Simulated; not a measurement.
Li:
Space group Fm-3m (No. 225); a = b = c = 4.3235 Å, α = β = γ = 90.00°

| atom | site | symmetry | x | y | z |
|---|---|---|---|---|---|
| Li | 4a | m-3m | 0.0000 | 0.0000 | 0.0000 |
(The calculation used a cell of 1 atom; values per cell refer to that cell.)

Relaxed with PBE.

Task: Which orbitals make up the states near the Fermi level in DFT-PBE with PAW potentials?

Result: Within 0.5 eV of the Fermi level: Li 2s 64 %, outside the projected shells 36 %. Projections are on Löwdin-orthogonalised atomic valence shells; empty p or d shells of many metals are not among them.

Task: Tabulate the density of states.

Result: States/eV per cell of 1 atom, in 0.25 eV bins, energy from the Fermi level.

```
E (eV)  total  Li 2s  Li 1s
------  -----  -----  -----
-3.70    0.00   0.00   0.00
-3.45    0.06   0.06   0.00
-3.20    0.13   0.12   0.01
-2.95    0.17   0.16   0.01
-2.70    0.20   0.19   0.01
-2.45    0.22   0.21   0.01
-2.20    0.25   0.24   0.01
-1.95    0.27   0.26   0.00
-1.70    0.29   0.28   0.00
-1.45    0.31   0.30   0.00
-1.20    0.33   0.31   0.00
-0.95    0.35   0.32   0.00
-0.70    0.38   0.33   0.00
-0.45    0.41   0.33   0.00
-0.20    0.45   0.33   0.00
0.05     0.52   0.31   0.00
0.30     0.50   0.27   0.00
0.55     0.46   0.23   0.00
0.80     0.44   0.19   0.00
1.05     0.41   0.16   0.00
1.30     0.39   0.12   0.00
1.55     0.40   0.09   0.00
1.80     0.35   0.06   0.00
2.05     0.28   0.03   0.00
2.30     0.22   0.02   0.00
2.55     0.13   0.01   0.00
2.80     0.06   0.00   0.00
3.05     0.30   0.18   0.00
3.30     0.78   0.38   0.01
3.55     0.64   0.20   0.00
3.80     0.51   0.11   0.00
4.05     0.46   0.07   0.00
4.30     0.44   0.06   0.00
4.55     0.46   0.06   0.00
4.80     0.46   0.07   0.00
```

The cell is a constructed one: a structure type filled with these elements; the Crystallography Open Database files this formula in space group No. 225, but the cells were not matched. It is not the phase usual at ambient conditions (space group No. 229). Symmetry was held in the PBE relaxation; phonons on a q-mesh show no instability.

Potentials: the later of the program's two PAW sets.
